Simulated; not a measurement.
## Ca8Ti7AlO24, a cell with a point defect

```xyz
40
Lattice="7.8026 0.0000 0.0000 0.0000 7.8026 0.0000 0.0000 0.0000 7.8026" Properties=species:S:1:pos:R:3 pbc="T T T"
Al    0.1139    0.0000    0.0000
Ti    0.0000    0.0000    3.9013
Ti    0.0000    3.9013    0.0000
Ti    0.0000    3.9013    3.9013
Ti    3.7874    0.0000    0.0000
Ti    3.9013    0.0000    3.9013
Ti    3.9013    3.9013    0.0000
Ti    3.9013    3.9013    3.9013
O     1.9506    0.0000    0.0000
O     1.9506    0.0000    3.9013
O     1.9506    3.9013    0.0000
O     1.9506    3.9013    3.9013
O     5.8519    0.0000    0.0000
O     5.8519    0.0000    3.9013
O     5.8519    3.9013    0.0000
O     5.8519    3.9013    3.9013
O     0.0000    1.9506    0.0000
O     0.0000    1.9506    3.9013
O     0.0000    5.8519    0.0000
O     0.0000    5.8519    3.9013
O     3.9013    1.9506    0.0000
O     3.9013    1.9506    3.9013
O     3.9013    5.8519    0.0000
O     3.9013    5.8519    3.9013
O     0.0000    0.0000    1.9506
O     0.0000    0.0000    5.8519
O     0.0000    3.9013    1.9506
O     0.0000    3.9013    5.8519
O     3.9013    0.0000    1.9506
O     3.9013    0.0000    5.8519
O     3.9013    3.9013    1.9506
O     3.9013    3.9013    5.8519
Ca    1.9506    1.9506    1.9506
Ca    1.9506    1.9506    5.8519
Ca    1.9506    5.8519    1.9506
Ca    1.9506    5.8519    5.8519
Ca    5.8519    1.9506    1.9506
Ca    5.8519    1.9506    5.8519
Ca    5.8519    5.8519    1.9506
Ca    5.8519    5.8519    5.8519
```

Level: LDA, with U_eff = 5.35 eV on O p (all-electron-ortho-atomic projectors), collinear spin; 420 eV; 3×3×3 Γ-centred mesh; fermi-dirac occupations (width 0.1 eV); the program, fixed geometry.

Magnetic state (reached from a saved solution, and it need not be the lowest): O13 up.

- Forces: The largest is on O26 (and as large on other atoms): 0.90 eV/Å, components (-0.10, -0.05, 0.89). It makes 173° with the line to a nearest neighbour, Ti2 at 1.95 Å, pointing away from it.
- Moments: O13 +0.83 μB of spin moment in Bader basins; net size 0.99 μB a cell.
- Charges: Bader charges in e: Ca +1.65, Ti +2.38 to +2.41, Al +2.57, O -1.47 to -0.95. In the mean Al gives up most and O takes most.
- Electronic structure: The gap on the k mesh is 0.79 eV; the mesh may miss the band edges, so the true gap of this level can be smaller.
- Stress: The pressure is -15.3 GPa (compression positive), so with the atoms held at these fractions the cell would first shrink; the forces are large, so a full relaxation may end otherwise.

Origin: a cell with a point defect, so it need not be a known compound. Caveats: the state breaks the symmetry of the cell; an odd or shifted mesh can miss the band edges, so this level's true gap may be smaller; atoms or cell far from equilibrium.

The run behind this (40 atoms in its input) took 3.6 min (wall time) on 4 threads (processor not recorded). The program was a development build.
